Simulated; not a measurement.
A starting guess for GePd:

```
CELL_PARAMETERS angstrom
      5.24824     0.00000     0.00000
     -2.62412     4.54511     0.00000
      0.00000     0.00000     4.23488
ATOMIC_POSITIONS crystal
  Pd 0.50000 0.00000 0.00000
  Pd 0.50000 0.50000 0.00000
  Pd 0.00000 0.50000 0.00000
  Ge 0.00000 0.00000 0.00000
  Ge 0.33333 0.66667 0.50000
  Ge 0.66667 0.33333 0.50000
```

Task: What pressure does DFT-PBE with PAW potentials find here?

Result: 11.4 GPa.

Task: Cell and atoms are relaxed under the start's symmetry. What changes?

Result: The volume grows by 8.3 % and the energy changes by -91 meV/atom; space group P6/mmm. Structure at the end of this first relaxation, on a coarse k-mesh:
```
CELL_PARAMETERS angstrom
      5.58591     0.00000     0.00000
     -2.79295     4.83754     0.00000
      0.00000     0.00000     4.04756
ATOMIC_POSITIONS crystal
  Pd 0.50000 0.00000 0.00000
  Pd 0.50000 0.50000 0.00000
  Pd 0.00000 0.50000 0.00000
  Ge 0.00000 0.00000 0.00000
  Ge 0.33333 0.66667 0.50000
  Ge 0.66667 0.33333 0.50000
```

A made-up cell: these elements were put on the sites of a structure type; neither database checked (COD, Materials Project) lists it. COD files the formula under space group No. 62, so this cell is another polymorph or a model. Its standing as an ambient phase is unchecked. Symmetry was held in the PBE relaxation; whether a distortion lowers the energy is not shown. The run is not spin-polarised.

Potentials: the later of the program's two PAW sets.
